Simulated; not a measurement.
Data:

TiPbO$_{3}$:
```
TiPbO3
1.0
    3.85877     0.00000     0.00000
    0.00000     3.85877     0.00000
    0.00000     0.00000     4.26962
Ti Pb O
1 1 3
Direct
  0.50000   0.50000   0.58316
  0.00000   0.00000   0.12350
  0.00000   0.50000   0.49396
  0.50000   0.00000   0.49396
  0.50000   0.50000   0.99563
```

This is the PBEsol-relaxed structure. x, y and z are the axes in which the lattice vectors are written.

Q: All from plane-wave PAW PBEsol, unless another level is named. Give the piezoelectric stress constants (proper, relaxed ions, C/m²).

A: e15 = e24 = 3.97, e31 = e32 = 1.69, e33 = 3.67.

Q: Next, the elastic constants (relaxed ions, GPa)?

A: C11 = 239, C12 = 103, C13 = 71.9, C33 = 42.3, C44 = 54.6, C66 = 99.4.

Q: Predict the highest zone-centre frequency (without LO–TO term).

A: 677 cm⁻¹.

Space group P4mm. The cell was relaxed with PBEsol under the symmetry of its start. No spin polarisation was allowed. Signs of piezoelectric constants follow the polarity of the cell as given. Spin–orbit coupling is left out wherever it is not named.

Potentials: the earlier of the program's two PAW sets. The files were generated under PBE; for other functionals the program regenerates the frozen cores, and for LDA and PBEsol the local potential too.
